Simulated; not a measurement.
An input:

Input:
```yaml
crystal:
  lattice:
    - [0.0, 2.0352690699, 2.0352690699]
    - [2.0352690699, 0.0, 2.0352690699]
    - [2.0352690699, 2.0352690699, 0.0]
  atoms:
    - { symbol: Al, position: [0.0, 0.0, 0.0] }
    - { symbol: N, position: [0.5, 0.5, 0.5] }
kpoints:
  mp_grid: { grid: [12, 12, 12] }
basis: { xc_grid: 2 }
hamiltonian:
  xc: pbe
  pseudopotentials: { kind: paw }
scf:
  occupations: { method: gaussian, width: 0.01 }
relax:
  f_tol: 0.01
  max_steps: 60
  cell: { stress_tol: 0.03 }
output: { eigenvalues: true }
```

Problem. How many symmetry operations and irreducible k-points will the run report?

Solution. 48 operations, 72 of 1728 k-points.

Problem. With a cutoff of 420 eV, how many plane waves at Γ?

Solution. 331.

It took around 1.9 core-seconds (rough) on shared server cores.

Space group Fm-3m (rock salt). This is a known high-pressure phase of the composition, computed here at zero pressure and temperature. The PBE relaxation kept the symmetry of its start; whether a distortion lowers the energy is not shown.

Potentials: the later of the program's two PAW sets.

The program is a plane-wave DFT code.
